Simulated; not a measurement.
TiC, first-principles data

TiC:
```xyz
4
Lattice="3.5825 0.0000 0.0000 -1.7912 3.1025 0.0000 0.0000 0.0000 4.2486" Properties=species:S:1:pos:R:3 pbc="T T T"
Ti     0.0000     2.0683     1.0622
Ti     1.7912     1.0342     3.1865
C      0.0000     2.0683     3.1865
C      1.7912     1.0342     1.0622
```

Space group P6_3/mmc (No. 194); conventional cell a = 3.5825 Å, b = 3.5825 Å, c = 4.2486 Å, α = 90.00°, β = 90.00°, γ = 120.00°.

Method: DFT-PBEsol with PAW potentials. Structure relaxed to zero pressure with the same functional. Other levels are named where they apply.

### Cell and energy

```yaml
volume_per_atom: 11.81 Å³
density: 4.21 g/cm³
Formation energy from the elements (no fitted shifts): -609 meV/atom
```

### Electronic structure

```yaml
electronic_character: metallic (no gap)
Density of states at the Fermi level: 0.11 states/eV per atom (mean over ±0.08 eV)
```

### Mechanics

```yaml
Bulk modulus (Birch–Murnaghan fit): 205 GPa
Pressure derivative B′: 4.0
Elastic constants (relaxed ions, GPa): C11 = 269, C12 = 217, C13 = 90.8, C33 = 556, C44 = 147
mechanical_stability: stable (all eigenvalues of C positive)
hill_bulk_and_shear_moduli: 208 and 81.4 GPa
Young's modulus: 216 GPa
Poisson's ratio: 0.33
debye_temperature_from_the_elastic_constants: 644 K
```

### Phonons

```yaml
highest_zone_centre_frequency: 18.39 THz
zone_centre_stability: no imaginary mode at Γ
```

The start of the workflow was typed in or built on a structure type; neither database checked (COD, Materials Project) lists it. It is not the phase usual at ambient conditions (space group No. 225). The cell was relaxed with PBEsol under the symmetry of its start. No spin polarisation was allowed. The volume moved by -18 % from the start of the relaxation. As this level gives no gap, shear constants depend on the k-mesh and smearing (Fermi–Dirac, 0.1 eV here). As this level gives no gap, phonon frequencies hold no LO–TO term and depend on the k-mesh and smearing (Fermi–Dirac, 0.1 eV here). The references are the lowest solids computed at this level, not always the standard phases.

Potentials: the earlier of the program's two PAW sets. The files were generated under PBE; for other functionals the program regenerates the frozen cores, and for LDA and PBEsol the local potential too.
